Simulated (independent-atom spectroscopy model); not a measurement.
# LaNdN₂: ion backscattering

Material: LaNdN₂, density 7.233 g/cm³ (from a DFT-relaxed cell). Simulated ion backscattering from a thin film (Rutherford cross sections with L'Ecuyer screening, mean atomic weights, no energy loss or resonances); ideal resolution, and atoms about as light as the ion give no peak.

Input settings:

```yaml
task: "rbs"
elements: ["La", "Nd", "N"]
counts: [1, 1, 2]
density: 7.233   # g/cm^3
ion: "He"
ion_energy: 2.0   # MeV
scattering_angle: 170   # deg
```

Conditions: 2 MeV ⁴He ions, scattering angle 170°.

| energy (keV) | assignment | relative intensity | kinematic factor | cross section (b/sr) |
| --- | --- | --- | --- | --- |
| 623 | N | 2.3 | 0.3113 | 0.0545 |
| 1784 | La | 90.3 | 0.8919 | 4.22 |
| 1791 | Nd | 100.0 | 0.8957 | 4.67 |

**Question.** How do the shares of the listed intensity compare with the atomic fractions?

**Answer.** Nd: 51.9 % of the intensity, 25.0 % of the atoms; La: 46.9 % of the intensity, 25.0 % of the atoms; N: 1.2 % of the intensity, 50.0 % of the atoms. The Rutherford cross section grows roughly as Z².
